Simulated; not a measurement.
## Does relaxation matter for the field gradients of CdSe with potassium replacing Cd?

Start: a supercell of CdSe (wurtzite type, P6_3mc) built from a COD entry (the entry's cell lengths or inner coordinates differ somewhat from later room-temperature determinations), with all atoms left at the host's positions.

Space group P3m1 (No. 156); a = 8.6000, c = 14.0400 Å, γ = 120.00°.

| site | Wyckoff | site symmetry | x | y | z |
| --- | --- | --- | --- | --- | --- |
| K | 1a | 3m. | 0.0000 | 0.0000 | 0.0000 |
| Cd2 | 1a | 3m. | 0.0000 | 0.0000 | 0.5000 |
| Cd3 | 3d | .m. | 0.0000 | 0.5000 | 0.0000 |
| Cd4 | 3d | .m. | 0.0000 | 0.5000 | 0.5000 |
| Cd9 | 3d | .m. | 0.1667 | 0.8333 | 0.2500 |
| Cd10 | 3d | .m. | 0.1667 | 0.8333 | 0.7500 |
| Cd15 | 1c | 3m. | 0.6667 | 0.3333 | 0.2500 |
| Cd16 | 1c | 3m. | 0.6667 | 0.3333 | 0.7500 |
| Se17 | 1a | 3m. | 0.0000 | 0.0000 | 0.1925 |
| Se18 | 1a | 3m. | 0.0000 | 0.0000 | 0.6925 |
| Se19 | 3d | .m. | 0.0000 | 0.5000 | 0.1925 |
| Se20 | 3d | .m. | 0.0000 | 0.5000 | 0.6925 |
| Se25 | 3d | .m. | 0.1667 | 0.8333 | 0.4425 |
| Se26 | 3d | .m. | 0.1667 | 0.8333 | 0.9425 |
| Se31 | 1c | 3m. | 0.6667 | 0.3333 | 0.4425 |
| Se32 | 1c | 3m. | 0.6667 | 0.3333 | 0.9425 |

One atom of each set is listed.

Computed with an electronic-structure code: DFT, PBE, plane waves and PAW, scalar-relativistic, collinear spin, 420 eV cutoff, Γ-centred 3×3×2 k-points, Fermi–Dirac smearing 0.01 eV. Start moments as typed (μB): 1 on each K, none on the rest.

The largest force at the start is 2.2 eV/Å. Relaxing the ions at fixed cell moves them by 1.039 Å at most (atom 17, Se) and 0.294 Å rms.

```csv
site,moved (Å),first shell before,first shell after,V_zz before (10²¹ V/m²),η before
K,0.805,4 Se at 2.61–2.70 Å,4 Se at 2.94–2.99 Å,-0.45,0.00
Cd2,0.341,4 Se at 2.61–2.70 Å,5 Se at 2.65–2.94 Å,3.07,0.00
Cd3,0.247,4 Se at 2.61–2.70 Å,4 Se at 2.59–2.72 Å,3.08,0.43
Cd4,0.146,4 Se at 2.61–2.70 Å,4 Se at 2.60–2.62 Å,2.97,0.02
Cd9,0.202,4 Se at 2.61–2.70 Å,4 Se at 2.64–2.65 Å,3.41,0.52
Cd10,0.103,4 Se at 2.61–2.70 Å,4 Se at 2.60–2.64 Å,2.09,0.10
Cd16,0.206,4 Se at 2.61–2.70 Å,4 Se at 2.61–2.63 Å,2.78,0.00
Se17,1.039,"3 Cd at 2.61 Å, 1 K at 2.70 Å","4 Cd at 2.65–2.94 Å, 1 K at 2.94 Å",-20.9,0.00
Se19,0.193,4 Cd at 2.61–2.70 Å,4 Cd at 2.64–2.72 Å,-1.90,0.46
Se20,0.051,4 Cd at 2.61–2.70 Å,4 Cd at 2.60–2.64 Å,-2.63,0.54
Se25,0.147,4 Cd at 2.61–2.70 Å,4 Cd at 2.62–2.65 Å,-2.74,0.12
Se26,0.205,"3 Cd at 2.61–2.70 Å, 1 K at 2.61 Å","3 Cd at 2.59–2.60 Å, 1 K at 2.99 Å",-11.86,0.34
Se31,0.189,4 Cd at 2.61–2.70 Å,4 Cd at 2.62–2.67 Å,-1.85,0.00
```

(1) How do the gradients change?

Results:

(1) 

```json
{"site": "K", "V_zz after": "-2.79", "η after": "0.00", "change of V_zz": "-2.34"}
{"site": "Cd2", "V_zz after": "1.93", "η after": "0.00", "change of V_zz": "-1.14"}
{"site": "Cd3", "V_zz after": "6.83", "η after": "0.68", "change of V_zz": "+3.75"}
{"site": "Cd4", "V_zz after": "2.34", "η after": "0.67", "change of V_zz": "–"}
{"site": "Cd9", "V_zz after": "4.41", "η after": "0.89", "change of V_zz": "–"}
{"site": "Cd10", "V_zz after": "-2.55", "η after": "0.26", "change of V_zz": "-4.64"}
{"site": "Cd16", "V_zz after": "-3.34", "η after": "0.00", "change of V_zz": "-6.12"}
{"site": "Se17", "V_zz after": "-12.25", "η after": "0.00", "change of V_zz": "+8.62"}
{"site": "Se19", "V_zz after": "2.58", "η after": "0.76", "change of V_zz": "–"}
{"site": "Se20", "V_zz after": "-2.06", "η after": "0.76", "change of V_zz": "+0.57"}
{"site": "Se25", "V_zz after": "2.48", "η after": "0.98", "change of V_zz": "–"}
{"site": "Se26", "V_zz after": "-13.94", "η after": "0.12", "change of V_zz": "-2.08"}
{"site": "Se31", "V_zz after": "2.28", "η after": "0.00", "change of V_zz": "+4.13"}
```

The largest change of V_zz along a kept axis is on Se17, from -20.9 to -12.25. Small gradients that grow severalfold: K (-0.45 to -2.79). In per cent, |V_zz| changes by -37 to +122 on Cd, -41 to +18 on Se (all sites that start above 2, bar those whose gradient vanishes or changes sign or whose main axis turns by over 40°). Where |V_zz| stays above 0.1 and the axes keep their order, η moves most on Se20, from 0.54 to 0.76. On Cd3 V_xx and V_yy change places (or their axes turn by over 50°), so the two values of η hide a larger change. V_zz changes sign on Cd16 (same axis), Cd10 (axis turned by 37°), Se31 (same axis). On Cd9, Cd4, Se25, Se19 the largest principal value lies along another axis in the second run, so the two V_zz can't be compared directly. The table leaves out 3 of the 16 sites, with |V_zz| up to 3.15; their tensors move by 1.04 at most along any direction. The statements above cover all sites. The electronic state changes along with the positions (absolute moment from 0.7 to 0.4 μB), so the changes aren't those of geometry alone. The host's own positions weren't relaxed first, so part of the change far from the defect can be the host's relaxation.

The defect repeats with the cell of 32 atoms, so it feels its images: sites between two images don't show the values beside a lone defect, and zeros or small values of η there can come from the images' arrangement. Cd and Se carry a gradient in the pure host already, so the values there aren't the defect's effect alone. The defect cell has no gap above 0.1 eV on its mesh, so the values can hang on the smearing and the k-mesh. Without spin–orbit coupling (the program notes it for Cd) the gradients can shift by some per cent, and by up to a factor of two as the program warns. The run lost most of its start moments on K; a state with other moments may lie lower.
Before: The neighbours have not yet relaxed around the defect (largest force 2.2 eV/Å), and relaxing can change the values around it severalfold.
After: The relaxation keeps the site symmetry 3m of the start, so the impurity can move only along its axis; a distortion that would localise the partly filled state isn't explored.

Cost: of two timed runs behind this (inputs of 32 atoms), the shorter needed 4.9 min of wall time and the longer 46 min, on 4 threads of Arm Neoverse V2. Launch command: `dft run input.yaml --threads 4 --pin off --max-ram 10240MiB --backend cpu --events-out ev --progress --plain --runs-dir out`. The machines were shared, so the times are rough. The program was a development build.
